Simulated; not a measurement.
Q: Each is relaxed and computed with plane-wave PAW r²SCAN. Which is the only metal?
(A) As2Ru, Pnnm (As on 4g, Ru on 2a)
(B) BAs, P6_422 (B on 3c, As on 3d)
(C) TiAs, CsCl type
(D) CaO, CsCl type

A: C, TiAs, CsCl type. TiAs: metal; CaO: gap 3.27 eV (indirect); As2Ru: gap 0.57 eV (indirect); BAs: gap 0.67 eV (indirect). Constructed cells (a structure type filled with these elements, in neither database checked): TiAs, CsCl type. Typed or built starts, not in the databases checked: BAs, P6_422 (B on 3c, As on 3d). Not the usual ambient phase: CaO, CsCl type; BAs, P6_422 (B on 3c, As on 3d). Standing as an ambient phase not checked: As2Ru, Pnnm (As on 4g, Ru on 2a). Unstable at this level: TiAs, CsCl type; CaO, CsCl type. All cells were relaxed under the symmetry of their starts (and spin orders); stability against distortions was not tested throughout. Rows with no word on spin ran without spin polarisation. Scalar-relativistic: spin–orbit coupling is off unless named, which matters more the heavier the elements.

Potentials: the earlier of the program's two PAW sets. The files were generated under PBE; for other functionals the program regenerates the frozen cores, and for LDA and PBEsol the local potential too.
